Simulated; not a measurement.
MoPd:
```yaml
crystal:
  lattice:
    - [0.00000, 2.59107, 2.59107]
    - [2.59107, 0.00000, 2.59107]
    - [2.59107, 2.59107, 0.00000]
  atoms:
    - { symbol: Pd, position: [0.00000, 0.00000, 0.00000] }
    - { symbol: Mo, position: [0.50000, 0.50000, 0.50000] }
```

Relaxed with r²SCAN. Special points in fractions of this cell's reciprocal vectors: Γ (0.000, 0.000, 0.000); X (0.500, 0.000, 0.500); U (0.625, 0.250, 0.625); K (0.375, 0.375, 0.750); L (0.500, 0.500, 0.500); W (0.500, 0.250, 0.750).

Q: List the band energies nearest the Fermi level at these points for DFT-r²SCAN with PAW potentials.

A: In eV from the Fermi level; about four levels below and three above (degenerate sets whole), none deeper than 8.9 eV; points with the same levels are listed once.

```json
[
 {"k": "Γ", "below": "-5.87 -5.87 -5.21 -5.21 -5.21", "above": "1.16 1.16 1.16"},
 {"k": "X", "below": "-4.04 -3.14 -3.14 -0.50", "above": "0.82 0.82 1.05"},
 {"k": "U", "below": "-3.95 -3.62 -3.35 -0.71", "above": "0.10 0.36 0.63"},
 {"k": "L", "below": "-3.39 -3.39 -1.76 -1.76 -0.56", "above": "0.28 0.28 2.49"},
 {"k": "W", "below": "-2.81 -1.06 -0.11 -0.11", "above": "0.80 3.36 3.36"}
]
```

Space group Fm-3m (rock salt). The start of the workflow was typed in or built on a structure type; neither database checked (COD, Materials Project) lists it. Its standing as an ambient phase is unchecked. Symmetry was held in the r²SCAN relaxation. At this level C44 comes out slightly negative (-6 GPa on a 24×24×24 mesh), which points to a mechanical instability, though shear constants of metals are sensitive to mesh and smearing. The run is not spin-polarised. The volume moved by 15 % from the start of the relaxation. Its formation energy is positive at this level. Scalar-relativistic: spin–orbit coupling is off unless named, which matters more the heavier the elements.

Potentials: the later of the program's two PAW sets.
